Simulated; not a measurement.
# SiGe (P6_3mc), an elastic constant from a strain scan

Method: DFT r2SCAN, scalar-relativistic, plane waves, PAW. Settings: plane waves to 500 eV, k-mesh 12×12×4 (Γ-centred), Gaussian smearing 0.05 eV. No spin polarisation. Energies are free energies at this smearing, counted from the undisturbed cell; pressure is positive in compression.

Zero of the scan (as given, not relaxed at this level; it stands at 0.0 GPa, and it needn't be the usual structure):

```
CELL_PARAMETERS angstrom
3.90445 0.00000 0.00000
-1.95223 3.38135 0.00000
0.00000 0.00000 6.45078
ATOMIC_POSITIONS crystal
Si 0.66667 0.33333 0.87461
Si 0.33333 0.66667 0.37461
Ge 0.66667 0.33333 0.50039
Ge 0.33333 0.66667 0.00039
```

The cell is strained by ε times the Voigt pattern (0, 0, 0, 1, 0, 0) (xx, yy, zz, yz, xz, xy; engineering shear) with fractional coordinates fixed. The cell holds 4 atoms in V0 = 85.17 Å³. The stress column is τ = (1/V0) dE/dε, got from the stress tensor σ (compression positive) at each point as −det(1 + εP) σ : P(1 + εP)⁻¹, with P the pattern as a tensor.

```
      ε  ΔE (meV/atom)  τ (GPa)
-0.0875         31.216   -5.349
-0.0750         22.957   -4.594
-0.0625         15.956   -3.835
-0.0500         10.218   -3.072
-0.0375          5.751   -2.306
-0.0250          2.557   -1.539
-0.0125          0.640   -0.770
 0.0000          0.000    0.000
 0.0125          0.640    0.770
 0.0250          2.557    1.539
 0.0375          5.751    2.306
 0.0500         10.218    3.072
 0.0625         15.956    3.835
 0.0750         22.957    4.594
 0.0875         31.216    5.349
 0.1000              ?        ?
```

Q: Which combination of elastic constants does this scan measure, and how large is it?

A: For small ε, τ = τ0 + Kε with K = pᵀCp, which for this pattern is C44 in the Cartesian frame shown. The parabola through τ at ε = -0.0125, 0 and 0.0125 has slope K = 62 GPa at zero. The energies per cell, E = NΔE, of the same two points give K = 2[E(ε₊)/ε₊ − E(ε₋)/ε₋]/[(ε₊ − ε₋)V0] = 62 GPa, in agreement. These are clamped-ion values.

Q: Predict the withheld row at ε = 0.1000 from the harmonic law, and compare.

A: ΔE = V0(τ0 ε + Kε²/2)/N = 40.915 meV/atom and τ = 6.16 GPa. The calculation gives 40.725 meV/atom and 6.10 GPa, a miss of 0.5 % of the harmonic energy, so the harmonic law still holds here.

Forces appear on the atoms along this scan, and letting them relax would lower the energy and soften the response.

Run times: 9 of the runs behind this (r2SCAN single point; inputs of 4 atoms) took 19 to 25 s of wall time each (median 25 s), on 1 to 2 threads of Intel Xeon 6975P-C (Granite Rapids) or Intel Xeon at 2.5 GHz (Skylake/Cascade Lake). Launch command of the longest: `dft run input.yaml --threads 1 --pin off --max-ram 2560MiB --backend cpu --events-out ev --progress --plain --runs-dir out`. The hosts were shared, so the times are rough. The program was a development build.
